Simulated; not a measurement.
Li3In2:
Space group R-3m, hexagonal axes (No. 166); a = b = 4.738 Å, c = 14.621 Å, α = β = 90.00°, γ = 120.00°

| atom | site | symmetry | x | y | z |
|---|---|---|---|---|---|
| Li | 3a | -3m | 0.0000 | 0.0000 | 0.0000 |
| Li | 6c | 3m | 0.0000 | 0.0000 | 0.4038 |
| In | 6c | 3m | 0.0000 | 0.0000 | 0.2062 |
(The calculation used a cell of 5 atoms; values per cell refer to that cell.)

Relaxed at zero pressure with r²SCAN (plane waves, PAW).

Question: The volume is lowered by 3 % and shape and atoms relax at that volume. What pressure results, and how do the axes share the change?

Answer: 1.1 GPa; a -0.9 %, b -0.9 %, c -1.2 %; the energy rises by 2 meV/atom.

Question: Give the new structure.

Answer: 
Space group R-3m, hexagonal axes (No. 166); a = 4.694 Å, b = 4.694 Å, c = 14.447 Å, α = 90.00°, β = 90.00°, γ = 120.00°

```csv
atom,site,symmetry,x,y,z
Li,3a,-3m,0.0000,0.0000,0.0000
Li,6c,3m,0.0000,0.0000,0.4042
In,6c,3m,0.0000,0.0000,0.2068
```

The phase is kept; no other phase was compared at this pressure.

The workflow started from an entry of the Crystallography Open Database (COD). Its standing as an ambient phase is unchecked. Symmetry was held in the r²SCAN relaxation; whether a distortion lowers the energy is not shown. Axis ratios of metals converge slowly with the k-mesh, so a and c are less sure than the volume.

Potentials: the later of the program's two PAW sets.
